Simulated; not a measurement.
GaSb (zinc blende, F-43m) under volume change, HSE06 in a plane-wave PAW code, scaled uniformly.

```json
[
 {"V (Å³/atom)": "26.319", "E − E(relaxed) (meV/atom)": "46.8", "P (GPa)": "6.31", "gap on the k-mesh (eV)": "1.25"},
 {"V (Å³/atom)": "27.187", "E − E(relaxed) (meV/atom)": "19.5", "P (GPa)": "3.84", "gap on the k-mesh (eV)": "1.16"},
 {"V (Å³/atom)": "28.055", "E − E(relaxed) (meV/atom)": "4.6", "P (GPa)": "1.75", "gap on the k-mesh (eV)": "0.99"},
 {"V (Å³/atom)": "28.922", "E − E(relaxed) (meV/atom)": "0.0", "P (GPa)": "-0.01", "gap on the k-mesh (eV)": "0.74"},
 {"V (Å³/atom)": "29.790", "E − E(relaxed) (meV/atom)": "4.2", "P (GPa)": "-1.50", "gap on the k-mesh (eV)": "0.50"},
 {"V (Å³/atom)": "30.658", "E − E(relaxed) (meV/atom)": "15.8", "P (GPa)": "-2.75", "gap on the k-mesh (eV)": "0.27"},
 {"V (Å³/atom)": "31.525", "E − E(relaxed) (meV/atom)": "33.6", "P (GPa)": "-3.80", "gap on the k-mesh (eV)": "0.06"}
]
```

Q: What does a third-order Birch–Murnaghan fit give for V₀, B₀ and B′?

A: V₀ = 28.92 Å³/atom, B₀ = 53.8 GPa, B′ = 4.7.

Symmetry was held in the HSE06 relaxation. Spin–orbit coupling is left out wherever it is not named.

Potentials: the later of the program's two PAW sets.
